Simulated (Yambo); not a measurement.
```
MoSe2
1.0
    3.28337     0.00000     0.00000
   -1.64169     2.84349     0.00000
    0.00000     0.00000    16.30000
Se Mo
2 1
Direct
  0.33333   0.66667   0.89724
  0.33333   0.66667   0.10276
  0.66667   0.33333   0.00000
```

The layer was cut from Materials Project entry mp-1634 and relaxed with PBE+D3(BJ) in a cell 16.3 Å high, with the Coulomb interaction truncated along z.

Q: Where are the main features of Im α from RPA with local fields on PBE bands (Yambo; 24×24×1 mesh, 59 bands, 2 Ry local-field block, 0.2 eV broadening; field along x)?

A: Peaks at 2.5 eV (11), 3.2 eV (12), 9.8 eV (2.5), heights in brackets (Å). α is the in-plane polarisability per area of the layer, a length; absorbance is 4πω Im α/c. Peak heights and small wiggles depend on the k mesh. Convergence of the RPA response with its 24×24×1 mesh was not tested. No excitonic effects at this level. 

Spin-orbit coupling is not included.

The potentials are those of PseudoDojo's stringent table.
